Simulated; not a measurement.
Fe2Ge:
```
Fe2Ge
1.0
    4.14848     0.00000     0.00000
   -2.07424     3.59269     0.00000
    0.00000     0.00000     4.99644
Fe Ge
4 2
Direct
  0.00000   0.00000   0.00000
  0.00000   0.00000   0.50000
  0.66667   0.33333   0.75000
  0.33333   0.66667   0.25000
  0.66667   0.33333   0.25000
  0.33333   0.66667   0.75000
```
The run started spin-polarised and ended ferromagnetic.

Relaxed with r²SCAN. Special points in fractions of this cell's reciprocal vectors: Γ (0.000, 0.000, 0.000); M (0.500, 0.000, 0.000); K (0.333, 0.333, 0.000); A (0.000, 0.000, 0.500); L (0.500, 0.000, 0.500); H (0.333, 0.333, 0.500).

Task: List the band energies nearest the Fermi level at these points for r²SCAN in a plane-wave PAW code.

Result: In eV from the Fermi level; about four levels below and three above (degenerate sets whole), none deeper than 8.9 eV; points with the same levels are listed once.

```csv
k,below,above
Γ ↑,-1.76 -1.76 -1.48 -0.61,1.65 1.96 1.96
M ↑,-1.85 -1.79 -1.72 -1.48,0.07 1.14 2.74
K ↑,-1.99 -1.47 -0.24 -0.24,0.55 0.55 4.81
A ↑,-2.18 -2.18 -2.18 -2.18,0.88 0.88 2.67 2.67 2.67 2.67
L ↑,-2.48 -2.48 -1.75 -1.75,0.24 0.24 1.98 1.98
H ↑,-1.97 -1.97 -1.18 -1.18,5.03 5.03 6.42 6.42
Γ ↓,-2.18 -2.18 -2.17 -2.17,0.06 0.08 0.08
M ↓,-0.68 -0.64 -0.61 -0.61,0.13 0.31 0.80
K ↓,-0.77 -0.45 -0.45 -0.35,0.16 0.16 0.52
A ↓,-1.88 -1.88 -1.88 -1.88 -0.56 -0.56,0.82 0.82 0.82 0.82
L ↓,-0.84 -0.84 -0.08 -0.08,0.39 0.39 0.66 0.66
H ↓,-0.84 -0.84 -0.41 -0.41,0.82 0.82 0.88 0.88
```

Space group P6_3/mmc. The workflow started from a Materials Project entry (that database holds measured and hypothetical structures alike); the Crystallography Open Database copy checked does not list it. Its standing as an ambient phase is unchecked. Symmetry was held in the r²SCAN relaxation; its stability against distortions is not shown here. Spin order of the final state: ferromagnetic, the only order run, not a proven ground state. Other orbital occupations within this spin state were not tried. For itinerant 3d metals, meta-GGAs of the SCAN family and hybrids are commonly reported to give too large moments. Point labels follow the cell of the run. Scalar-relativistic: spin–orbit coupling is off unless named, which matters more the heavier the elements.

Potentials: the later of the program's two PAW sets.
